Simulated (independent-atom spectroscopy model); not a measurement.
X-ray reflectivity of Nb₂O₅ / InP / SiO₂

Simulated: specular X-ray reflectivity by Parratt recursion with Névot-Croce roughness and Henke factors; no beam divergence or background; θ is the grazing angle of incidence, not 2θ. Photon energy 6930.3 eV; layers from the top.

```csv
layer,density (g/cm³),thickness (nm),roughness of its top (nm)
Nb₂O₅,4.42,10.6,0.81
InP,4.47,6.44,0.55
SiO₂,2.2,substrate,0.78
```

(θ (°), log₁₀ R): (0.100, -0.02), (0.150, -0.02), (0.200, -0.04), (0.250, -0.06), (0.300, -0.14), (0.350, -0.34), (0.400, -0.84), (0.450, -1.79), (0.500, -1.82), (0.550, -1.72), (0.600, -1.94), (0.650, -2.43), (0.700, -2.89), (0.750, -2.69), (0.800, -2.58), (0.850, -2.72), (0.900, -3.10), (0.950, -3.76), (1.000, -3.77), (1.050, -3.42), (1.100, -3.36), (1.150, -3.52), (1.200, -3.91), (1.250, -4.46), (1.300, -4.43), (1.350, -4.19), (1.400, -4.19), (1.450, -4.42), (1.500, -4.90), (1.550, -5.28), (1.600, -4.95), (1.650, -4.76), (1.700, -4.80), (1.750, -5.06), (1.800, -5.60), (1.850, -6.37), (1.900, -5.87), (1.950, -5.60), (2.000, -5.62), (2.050, -5.85), (2.100, -6.29), (2.150, -6.65), (2.200, -6.48), (2.250, -6.37), (2.300, -6.48), (2.350, -6.85), (2.400, -7.68), (2.450, -7.71), (2.500, -7.13), (2.550, -6.97)

The reflectivity stays below one half from 0.35° on. Away from its ends the grid shows 8 minima deeper than 0.02 in log₁₀ R, and log₁₀ R is -7.0 at 2.55°.
